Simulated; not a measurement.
The relaxed structure here is a generated cell of W2C: the first start was made by placing the elements on the sites of a structure type, and the end was not matched to a known phase here, so it may be hypothetical.

The end point of a relaxation of W₂C. The numbers are results of PBE (plane waves to 420 eV, PAW, scalar-relativistic), not measurements.

```
CELL_PARAMETERS angstrom
      6.97496     0.00000     0.00000
      0.00000     2.79683     0.00000
      0.00000     0.00000     7.54228
ATOMIC_POSITIONS crystal
  W  0.00502 0.25000 0.32091
  W  0.50502 0.25000 0.17909
  W  0.99498 0.75000 0.67909
  W  0.49498 0.75000 0.82091
  W  0.67982 0.25000 0.51564
  W  0.17982 0.25000 0.98436
  W  0.32018 0.75000 0.48436
  W  0.82018 0.75000 0.01564
  C  0.26331 0.25000 0.70155
  C  0.76331 0.25000 0.79845
  C  0.73669 0.75000 0.29845
  C  0.23669 0.75000 0.20155
```

Question: Find the space group and the Wyckoff positions (tolerance 0.01 Å).

Answer: Space group Pnma (No. 62); a = 6.9750 Å, b = 2.7968 Å, c = 7.5423 Å, α = β = γ = 90.00°

| atom | site | symmetry | x | y | z |
|---|---|---|---|---|---|
| W | 4c | .m. | 0.0050 | 0.2500 | 0.3209 |
| W | 4c | .m. | 0.1798 | 0.2500 | 0.9844 |
| C | 4c | .m. | 0.2367 | 0.7500 | 0.2016 |

Question: Give the shortest distances between elements (the closest pairs, up to four, under 3.6 Å).

Answer: C–W 2.19 Å; W–W 2.70 Å; C–C 2.80 Å.

The volume per atom is 12.26 Å³ and the band gap is zero (metallic). The density of states at the Fermi level is about 0.63 states/eV/atom (0.05 eV Fermi–Dirac broadening, 6×13×5 k-mesh).

No spin polarisation in the result.

The run could not lose the symmetry of its start; a randomly shaken copy of 12 atoms returns to this structure.
